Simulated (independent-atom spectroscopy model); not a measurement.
X-ray reflectivity of SnO₂ / Sc / GaAs

Model calculation of the specular X-ray reflectivity by Parratt recursion with Névot-Croce roughness and Henke factors; no beam divergence or background; θ is the grazing angle of incidence, not 2θ. Photon energy 6930.3 eV; layers from the top.

```
layer  density (g/cm³)  thickness (nm)  roughness of its top (nm)
 SnO₂              6.3            9.36                       0.65
   Sc             2.91            25.6                       0.99
 GaAs             5.32       substrate                       0.21
```

| θ (°) | log₁₀ R |
| --- | --- |
| 0.08 | -0.02 |
| 0.11 | -0.03 |
| 0.14 | -0.04 |
| 0.17 | -0.05 |
| 0.2 | -0.06 |
| 0.23 | -0.07 |
| 0.26 | -0.10 |
| 0.29 | -0.15 |
| 0.32 | -0.18 |
| 0.35 | -0.26 |
| 0.38 | -0.46 |
| 0.41 | -0.43 |
| 0.44 | -0.59 |
| 0.47 | -0.90 |
| 0.5 | -1.06 |
| 0.53 | -1.11 |
| 0.56 | -1.34 |
| 0.59 | -1.88 |
| 0.62 | -2.30 |
| 0.65 | -2.12 |
| 0.68 | -2.27 |
| 0.71 | -2.86 |
| 0.74 | -2.60 |
| 0.77 | -2.21 |
| 0.8 | -2.19 |
| 0.83 | -2.42 |
| 0.86 | -2.64 |
| 0.89 | -2.47 |
| 0.92 | -2.36 |
| 0.95 | -2.47 |
| 0.98 | -2.83 |
| 1.01 | -3.20 |
| 1.04 | -3.02 |
| 1.07 | -2.94 |
| 1.1 | -3.18 |
| 1.13 | -3.93 |
| 1.16 | -3.89 |
| 1.19 | -3.38 |
| 1.22 | -3.36 |
| 1.25 | -3.74 |

The reflectivity stays below one half from 0.38° on. Away from its ends the grid shows 6 minima deeper than 0.02 in log₁₀ R, and log₁₀ R is -3.7 at 1.25°.
